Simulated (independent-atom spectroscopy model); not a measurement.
# X-ray reflectivity of VO₂ / Zr / Nb / Si

Model calculation of the specular X-ray reflectivity by Parratt recursion with Névot-Croce roughness and Henke factors; no beam divergence or background; θ is the grazing angle of incidence, not 2θ. Photon energy 17479.3 eV; layers from the top.

```
layer  density (g/cm³)  thickness (nm)  roughness of its top (nm)
  VO₂              4.1            25.4                       0.73
   Zr             6.48            1.84                       0.61
   Nb             7.68              48                       0.61
   Si             2.33       substrate                       0.51
```

(θ (°), log₁₀ R): (0.060, -0.01), (0.070, -0.01), (0.080, -0.01), (0.090, -0.01), (0.100, -0.01), (0.110, -0.02), (0.120, -0.03), (0.130, -0.05), (0.140, -0.18), (0.150, -0.18), (0.160, -0.10), (0.170, -0.40), (0.180, -0.92), (0.190, -2.15), (0.200, -0.79), (0.210, -2.03), (0.220, -1.25), (0.230, -2.36), (0.240, -2.23), (0.250, -1.77), (0.260, -1.67), (0.270, -2.50), (0.280, -1.76), (0.290, -2.99), (0.300, -2.37), (0.310, -3.49), (0.320, -2.18), (0.330, -2.44), (0.340, -2.88), (0.350, -2.30), (0.360, -3.49), (0.370, -2.80), (0.380, -3.37), (0.390, -2.87), (0.400, -2.70), (0.410, -5.02), (0.420, -2.81), (0.430, -3.22), (0.440, -3.53), (0.450, -3.18), (0.460, -4.36), (0.470, -3.09), (0.480, -3.54), (0.490, -3.74), (0.500, -3.25), (0.510, -4.44), (0.520, -3.52), (0.530, -3.73), (0.540, -4.15), (0.550, -3.51)

The reflectivity stays below one half from 0.17° on. Away from its ends the grid shows 16 minima deeper than 0.02 in log₁₀ R, and log₁₀ R is -3.5 at 0.55°. Above the critical angle this step would barely resolve the fastest fringes.
